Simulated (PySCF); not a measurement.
A molecule or molecular ion has these computed properties:

| Item | Value |
|---|---|
| highest occupied level (r2SCAN/def2-TZVPD, PySCF; gas phase, geometry B3LYP-D3(BJ)/def2-TZVP) | -13.47 eV |
| orbital gap (r2SCAN/def2-TZVPD, PySCF; gas phase, geometry B3LYP-D3(BJ)/def2-TZVP) | 3.67 eV |
| orbital gap (B3LYP/def2-TZVPD, PySCF; gas phase, geometry B3LYP-D3(BJ)/def2-TZVP) | 4.62 eV |
| mean static polarisability (HF/def2-TZVPD, PySCF; gas phase, geometry B3LYP-D3(BJ)/def2-TZVP) | 54.3 bohr³ |
| highest occupied level (B3LYP/def2-TZVPD, PySCF; gas phase, geometry B3LYP-D3(BJ)/def2-TZVP) | -13.93 eV |
| mean static polarisability (B3LYP/def2-TZVPD, PySCF; gas phase, geometry B3LYP-D3(BJ)/def2-TZVP) | 54.6 bohr³ |
| orbital gap (HF/def2-TZVPD, PySCF; gas phase, geometry B3LYP-D3(BJ)/def2-TZVP) | 10.27 eV |
| highest occupied level (HF/def2-TZVPD, PySCF; gas phase, geometry B3LYP-D3(BJ)/def2-TZVP) | -16.35 eV |
| mean static polarisability (r2SCAN/def2-TZVPD, PySCF; gas phase, geometry B3LYP-D3(BJ)/def2-TZVP) | 54.1 bohr³ |

Q: Identify it.
A. CH4Ge (SMILES [CH3][GeH])
B. F2Ge (SMILES [F][Ge][F])
C. H3ClGe (SMILES [Cl][GeH3])
D. GeI⁺ (connectivity [Ge][I], charge +1, singlet)

A: D, GeI⁺ (connectivity [Ge][I], charge +1, singlet). Its positive charge pulls the occupied levels far down. The others differ: H3ClGe (SMILES [Cl][GeH3]) has orbital gap 13.98 eV (HF/def2-TZVPD, PySCF; gas phase, geometry PBE0-D3(BJ)/def2-TZVP) and highest occupied level -12.07 eV (HF/def2-TZVPD, PySCF; gas phase, geometry PBE0-D3(BJ)/def2-TZVP); F2Ge (SMILES [F][Ge][F]) has mean static polarisability 30.4 bohr³ (B3LYP/def2-TZVPD, PySCF) and highest occupied level -8.93 eV (B3LYP/def2-TZVPD, PySCF); CH4Ge (SMILES [CH3][GeH]) has highest occupied level -6.24 eV (B3LYP/def2-TZVPD, PySCF; gas phase, geometry ωB97X-D3(BJ)/def2-TZVP) and highest occupied level -8.65 eV (HF/def2-TZVPD, PySCF; gas phase, geometry ωB97X-D3(BJ)/def2-TZVP).
